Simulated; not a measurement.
# AlInZnO₄ as a free-standing sheet: computed properties

AlInZnO₄:
```xyz
7
Lattice="3.2413 0.0000 0.0000 -1.6206 2.8070 0.0000 0.0000 0.0000 40.0000" Properties=species:S:1:pos:R:3 pbc="T T F"
O      0.0000     0.0000    23.5472
Al     0.0000     1.8713    16.9320
O      0.0000     1.8713    18.6707
Zn     1.6206     0.9357    23.3881
O      1.6206     0.9357    20.9700
In     0.0000     0.0000    20.0405
O      0.0000     0.0000    16.4528
```
Free-standing layer in the xy plane with vacuum along z and no interaction between images.

Method: the unnamed program at the PBE level (PAW). Lattice and atoms are relaxed at this level; other levels are named.

### Structure

* **In-plane lattice**: a = 3.241 Å
* **Distance between the outermost nuclei**: 7.09 Å

### Electronic structure

- Electronic character: metallic
- Work function: 5.95 from the upper, 3.06 eV from the lower vacuum level
- Step of the vacuum level across the layer: 2.89 eV
- Gap with spin–orbit coupling: none

Space group P3m1 (InGaZnO4 single slab-type). The layer was typed in or built on a layer type; whether it exists free-standing was not checked. The cell was relaxed with PBE under the symmetry of its start; its stability against distortions is not shown here. Scalar-relativistic: spin–orbit coupling is off unless named, which matters more the heavier the elements.

Potentials: the later of the program's two PAW sets.
